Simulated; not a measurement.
AuPt₂:
```
CELL_PARAMETERS angstrom
      4.53336     0.00000     0.00000
     -2.26668     3.92601     0.00000
      0.00000     0.00000    26.00000
ATOMIC_POSITIONS crystal
  Au 0.00000 0.00000 0.50000
  Pt 0.33333 0.66667 0.50000
  Pt 0.66667 0.33333 0.50000
```
The layer is periodic in x and y and isolated along z.

Relaxed with r²SCAN+D4. Special points in fractions of this cell's reciprocal vectors: Γ (0.000, 0.000, 0.000); M (0.500, 0.000, 0.000); K (0.333, 0.333, 0.000).

### Question
List the band energies nearest the Fermi level at these points for the unnamed program at the r²SCAN+D4 with spin–orbit coupling level (PAW).

### Answer
In eV from the Fermi level; about four levels below and three above (degenerate sets whole), none deeper than 8.9 eV; points with the same levels are listed once.

| k | below | above |
|---|---|---|
| Γ | -0.36 -0.36 -0.23 -0.23 | 0.34 0.34 1.68 1.68 |
| M | -0.42 -0.42 -0.29 -0.29 | 0.35 0.35 1.18 1.18 |
| K | -0.54 -0.54 -0.16 -0.16 | 0.08 0.08 0.40 0.40 |

Space group P6/mmm. The layer was typed in or built on a layer type; whether it exists free-standing was not checked. It is flat by the symmetry kept. The r²SCAN+D4 relaxation kept the symmetry of its start; its stability against distortions is not shown here. The run is not spin-polarised. The pairwise dispersion correction was not fitted to metals.

Potentials: the later of the program's two PAW sets.
